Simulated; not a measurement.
Data:

LiGaO$_{2}$:
```xyz
4
Lattice="1.4538 0.8394 4.8025 -1.4538 0.8394 4.8025 0.0000 -1.6787 4.8025" Properties=species:S:1:pos:R:3 pbc="T T T"
Ga     0.0000     0.0000     0.0000
Li     0.0000     0.0000     7.2037
O      0.0000     0.0000     3.7245
O      0.0000     0.0000    10.6829
```

This is the r²SCAN-relaxed structure. Tensor components refer to the Cartesian frame of this cell.

### Question
All from r²SCAN (plane waves, PAW), unless another level is named. Give the Hill bulk and shear moduli.

### Answer
141 and 87.6 GPa.

### Question
What about the elastic constants (relaxed ions, GPa)?

### Answer
C11 = 361, C12 = 104, C13 = 41.3, C14 = -26.2, C33 = 226, C44 = 56.0.

Space group R-3m. A made-up cell: these elements were put on the sites of a structure type; the Crystallography Open Database copy checked does not list it. COD files the formula under space group No. 33, so this cell is another polymorph or a model. Whether it is the stable phase at ambient conditions was not checked. The r²SCAN relaxation kept the symmetry of its start; whether a distortion lowers the energy is not shown.

Potentials: the later of the program's two PAW sets.
